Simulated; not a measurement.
# Pa, relaxation

The input file (plane waves):

```yaml
crystal:
  lattice:
    - [-1.970197, 1.970197, 1.62535]
    - [1.970197, -1.970197, 1.62535]
    - [1.970197, 1.970197, -1.62535]
  atoms:
    - { symbol: Pa, position: [0.0, 0.0, 0.0] }
  symmetry: { tolerance: 0.0003 }
kpoints:
  mp_grid: { grid: [13, 13, 13], shift: [0, 0, 0] }
magnetization:
  spin_polarized: false
scf:
  occupations: { method: fermi_dirac, width: 0.0607 }
  lower_state_search: "off"
hamiltonian:
  pseudopotentials: { kind: paw }
  xc: r2scan
  hubbard:
    projectors: all-electron-ortho-atomic
    sites: [{ species: Pa, l: f, u_eff: 3.25 }]
basis:
  ecutwfc: 500
  fft_grid_basis: typed
relax:
  max_steps: 80
  cell: { p_target: 0.0 }
output:
  forces: true
  stress: true
  eigenvalues: true
  bader: true
  populations: true
  elf: true
  write_potential: true
  volumetric_format: npy
  dos:
    e_range: [-12, 8]
    de: 0.05
    projected: { site_lists: { Pa: [Pa] } }
checkpoint:
  read: saved_state
```

The command:

```bash
dft run input.yaml --threads 2 --pin off --max-ram 3584MiB --backend cpu --events-out ev --progress --plain --runs-dir out
```

Origin of the cell: a database entry, scaled a little.

The saved state is a converged single point of the same cell.

Excerpt of the output:

```
SCF iter   1: F=-13655.553687 eV  HF=-13655.552253 eV  Δρ=2.71e-3  dr2=1.86e-3  dr2_τ=2.02e-3
SCF iter   2: F=-13655.554378 eV  HF=-13655.553672 eV  Δρ=9.33e-4  dr2=9.27e-5  dr2_τ=1.74e-5
SCF iter   3: F=-13655.554509 eV  HF=-13655.554477 eV  Δρ=5.74e-4  dr2=7.82e-5  dr2_τ=2.97e-6
SCF iter   4: F=-13655.554539 eV  HF=-13655.554551 eV  Δρ=2.39e-4  dr2=1.74e-5  dr2_τ=1.44e-6
SCF iter   5: F=-13655.554549 eV  HF=-13655.554548 eV  Δρ=6.82e-5  dr2=4.45e-7  dr2_τ=4.93e-8
SCF iter   6: F=-13655.554549 eV  HF=-13655.554549 eV  Δρ=7.69e-6  dr2=7.31e-9  dr2_τ=5.47e-10
SCF iter   1: F=-13655.554549 eV  HF=-13655.554549 eV  Δρ=7.81e-6  dr2=7.69e-9  dr2_τ=5.51e-10
SCF iter   2: F=-13655.554549 eV  HF=-13655.554549 eV  Δρ=4.13e-6  dr2=1.42e-9  dr2_τ=1.39e-10
relax step   1: F+E_penalty+E_count = -13655.554549 eV  Δ(F+E_penalty+E_count) = +0.000e0 eV  max|allowed force component| = 0.000e0 eV/Å  Δτ_max = 0.0000 Å  P = +6.790 GPa  Ω = 25.236 Å³  (8 […]
relax step   2: F+E_penalty+E_count = -13655.569155 eV  Δ(F+E_penalty+E_count) = -1.461e-2 eV  max|allowed force component| = 0.000e0 eV/Å  Δτ_max = 0.0000 Å  P = -4.535 GPa  Ω = 28.305 Å³  e […]
relax step   3: F+E_penalty+E_count = -13655.590670 eV  Δ(F+E_penalty+E_count) = -2.151e-2 eV  max|allowed force component| = 0.000e0 eV/Å  Δτ_max = 0.0000 Å  P = -0.445 GPa  Ω = 27.000 Å³  e […]
relax step   4: F+E_penalty+E_count = -13655.590926 eV  Δ(F+E_penalty+E_count) = -2.564e-4 eV  max|allowed force component| = 0.000e0 eV/Å  Δτ_max = 0.0000 Å  P = +0.045 GPa  Ω = 26.858 Å³  e […]
relax step   5: F+E_penalty+E_count = -13655.590931 eV  Δ(F+E_penalty+E_count) = -4.619e-6 eV  max|allowed force component| = 0.000e0 eV/Å  Δτ_max = 0.0000 Å  P = +0.001 GPa  Ω = 26.871 Å³  e […]
relax step   6: F+E_penalty+E_count = -13655.591044 eV  Δ(F+E_penalty+E_count) = -1.127e-4 eV  max|allowed force component| = 0.000e0 eV/Å  Δτ_max = 0.0000 Å  P = +0.004 GPa  Ω = 26.871 Å³  stress off target by 5.40e-3 GPa […]
SCF 7 converged in 5 iterations: F = -13655.591044 eV  dr2 = 1.14e-12
basis re-selected at this cell: Δ(F+E_penalty+E_count) = -1.127e-4 eV, ΔP = +0.003 GPa vs the last step (what re-selecting the basis moved, of the pressure what is left beyond the Pulay corre […]
SCF converged after 5 iterations
Free energy (F): -13655.591044 eV
Harris-Foulkes:  -13655.591044 eV  (|F-HF|=7.28e-12)
Internal energy: -13655.574468 eV  (E = F + TS)
E sigma→0 (E₀):  -13655.582756 eV
Entropy (-TS):   -0.016576 eV (-16.576 meV/atom)
Fermi energy:    19.117929 eV
--- Per-component energies (eV) ---
  E_band       = 32.769333
  E_kinetic    = 249.650978
  E_local      = -307.011757  (includes V_loc(G=0)·N_el)
  E_nonlocal   = 176.028372
  E_hartree    = 95.571562
  E_xc         = -223.200685
  E_vxc        = -199.324970  (∫ρ·V_xc dr)
  E_hubbard    = 1.688777  (on-site DFT+U / exact-exchange correction)
  E_vhub       = 1.419403  (the Hubbard potential's part of the band-sum identity)
  E_paw        = -12477.365207  (= ΣΔE_a)
  E_vpaw       = -89.734859  (= ΣTr[D̂ρ^β])
  E_aug_tail   = 0.000001  (compensation charges beyond the density's cutoff)
  E_vtau       = 10.599028  (kinetic-family band-sum trace: ∫τ·v_τ [+ j·A + Jᵃ·Aᵃ] dr)
  E_ewald      = -1171.133454
  E_core_change = 0.196945  (= ΣΔE_core)
  E_smearing   = -0.016576  (= −TS)
  Σ components = -13655.591044   (vs F -13655.591044, Δ=0.00e0)
--- Forces (eV/Å), atoms counted from 1 ---
  atom   1  Pa    -0.000000    -0.000000     0.000000
  max |Σ_I F_I| component: 0.0 eV/Å
--- Stress (GPa, compression-positive) ---
        0.005403       0.000000       0.000000
        0.000000       0.005403       0.000000
        0.000000       0.000000       0.000942
  P = ⅓ Tr σ = 0.0039 GPa (0.039 kbar)
Occupation matrices written to <dir>
--- Relaxed structure (5 steps of the walk, 5 accepted, 1 SCFs on fresh bases) ---
  F+E_penalty+E_count = -13655.591044 eV   max|allowed force component| = 0.000e0 eV/Å   (the final SCF, on the basis selected at the relaxed cell)
  cell:  # Å, volume = 26.8706 Å³
    - [-2.024878, 2.024878, 1.638398]
    - [2.024878, -2.024878, 1.638398]
    - [2.024878, 2.024878, -1.638398]
  atoms:
    - { symbol: Pa, position: [0.0, 0.0, 0.0] }
--- Löwdin populations: 1 site ---
  site symbol       q [e]
     0     Pa     12.9778
  spilling = 0.001704 (of n_electrons = 13.000000)
--- Bader charges: 1 site ---
  site symbol  charge [e]  shift [e]
     0     Pa      0.0000     0.0000
  estimated error of the sums over rays = 1.6e-6 e
```

Before:

Space group I4/mmm (No. 139); the run's cell has a = 3.226 Å, b = 3.226 Å, c = 3.226 Å, α = 104.71°, β = 104.71°, γ = 119.49°. Shortest distances: Pa–Pa 3.23 Å.

The relaxed structure.

Space group I4/mmm (No. 139); the run's cell has a = 3.299 Å, b = 3.299 Å, c = 3.299 Å, α = 104.28°, β = 104.28°, γ = 120.45°. Shortest distances: Pa–Pa 3.28 Å.

| Item | Value |
| --- | --- |
| Free energy lowered by | 36.5 meV/atom |
| Volume change | 6.48 % |
| Final pressure | 0.00 GPa |
| Relaxation steps listed | 6 |
| Gap on the mesh | none (metal) |

Caveats: no moments, though an odd count or open d shells may carry them; no spin-orbit coupling, though heavy elements are present; the relaxation held the start's symmetry, so the end may be a saddle point.

Time: 39 s on 2 threads of Arm Neoverse V2, on a shared host, peak memory 0.52 GiB, from a saved density.
